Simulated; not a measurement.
Relaxed CoPtO₂ (delafossite type, space group R-3m):

```
CoPtO2
1.0
    1.41078     0.81451     5.93405
   -1.41078     0.81451     5.93405
    0.00000    -1.62903     5.93405
Pt Co O
1 1 2
Direct
  0.00000   0.00000   0.00000
  0.50000   0.50000   0.50000
  0.11234   0.11234   0.11234
  0.88766   0.88766   0.88766
```

In this cell atom 3 (O, nearest neighbour Co at 1.895 Å; its periodic images, 2.8 Å or more away, move with it) is moved by s along Cartesian [111], unit vector (0.577, 0.577, 0.577); all other atoms and the cell stay fixed.

Level of theory: r2SCAN (plane waves to 500 eV, PAW, scalar-relativistic). k mesh 13×13×13 (Γ-centred), Fermi-Dirac smearing 0.05 eV. Energies are smeared free energies. With partly filled bands, energies and forces of such displacements shift with the k mesh and the smearing. On this mesh the relaxed cell isn't quite at rest: it carries a pressure of -0.1 GPa (compression positive) at the zero of the scan. CoPtO2 is run without spin polarisation and with no Hubbard U. CoPtO2 was placed on the delafossite prototype; in this space group it isn't among the measured cells at hand, so whether it has been observed is unchecked. CoPtO2 was relaxed with its symmetry unable to fall. Spin-orbit coupling is left out, though Pt is heavy. The zero of ΔE is the undisplaced structure. The last digit holds for this mesh only.

| s (Å) | ΔE (meV/cell) |
|---|---|
| -0.570 | 2581.7 |
| -0.456 | 1804.6 |
| -0.342 | 1086.2 |
| -0.228 | 509.6 |
| -0.114 | 133.6 |
| 0.000 | 0.0 |
| 0.114 | 146.8 |
| 0.228 | 617.6 |
| 0.342 | 1461.3 |
| 0.456 | 2716.2 |
| 0.570 | 4370.9 |

Task: What force constant k = d²E/ds² at s = 0 does the table give?

Result: 22 eV/Å². It is the second difference of the nearest points, corrected with the next pair.

Task: With k = 21.56 eV/Å² from the forces, is the well harmonic out to s = 0.570 Å?

Result: ½ks² = 3502 meV/cell against the computed 4371 meV/cell, so the well is stiffer than harmonic there.

(For displaced atoms, the force is minus the slope of the energy, and its curvature is a force constant, which sets phonon frequencies.)
